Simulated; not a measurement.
ZnF2 (rutile, space group No. 136) at seven volumes, plane-wave PAW HSE06, shape and atoms relaxed at each. One row is withheld.

```json
[
 {"V (Å³/atom)": "10.710", "P (GPa)": "12.73"},
 {"V (Å³/atom)": "11.063", "P (GPa)": "7.72"},
 {"V (Å³/atom)": "11.416", "P (GPa)": "?"},
 {"V (Å³/atom)": "11.769", "P (GPa)": "0.00"},
 {"V (Å³/atom)": "12.122", "P (GPa)": "-2.85"},
 {"V (Å³/atom)": "12.475", "P (GPa)": "-5.06"},
 {"V (Å³/atom)": "12.828", "P (GPa)": "-6.62"}
]
```

Question: Fit the shown pressures and predict the withheld one.

Answer: P = (3/2)B₀(x^(7/2) − x^(5/2))[1 + (3/4)(B′ − 4)(x − 1)] with x = (V₀/V)^(2/3). Least squares on the six rows gives V₀ = 11.766 Å³/atom, B₀ = 102 GPa, B′ = 6.20. At V = 11.416, x = 1.0203 and P = 3.38 GPa. The run itself gave 3.52 GPa.

Space group P4_2/mnm (rutile). The cell was relaxed with HSE06 under the symmetry of its start.

Potentials: the later of the program's two PAW sets.
